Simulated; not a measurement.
Task: LaB$_{2}$ (MoSi2 or CaC2 type, space group No. 139) is relaxed with the unnamed program at the PBEsol level (PAW). What lattice parameters of the conventional cell result?

Result: a = 3.975 Å, c = 6.897 Å.

Task: Give the free coordinates with the occupied sites.

Result: In one choice of origin and axes:

```
atom  site  symmetry       x       y       z
----  ----  --------  ------  ------  ------
La      2a     4/mmm  0.0000  0.0000  0.0000
B       4e       4mm  0.0000  0.0000  0.3878
```

Task: Is it a metal or does it have a gap at this level?

Result: No gap at this level.

Space group I4/mmm (MoSi2 or CaC2 type). The start of the workflow was typed in or built on a structure type; neither database checked (COD, Materials Project) lists it. Whether it is the stable phase at ambient conditions was not checked. The cell was relaxed with PBEsol under the symmetry of its start; its stability against distortions is not shown here. Its formation energy is positive at this level, so the cell may be metastable or incomplete. Scalar-relativistic: spin–orbit coupling is off unless named, which matters more the heavier the elements.

Potentials: the earlier of the program's two PAW sets. The files were generated under PBE; for other functionals the program regenerates the frozen cores, and for LDA and PBEsol the local potential too.
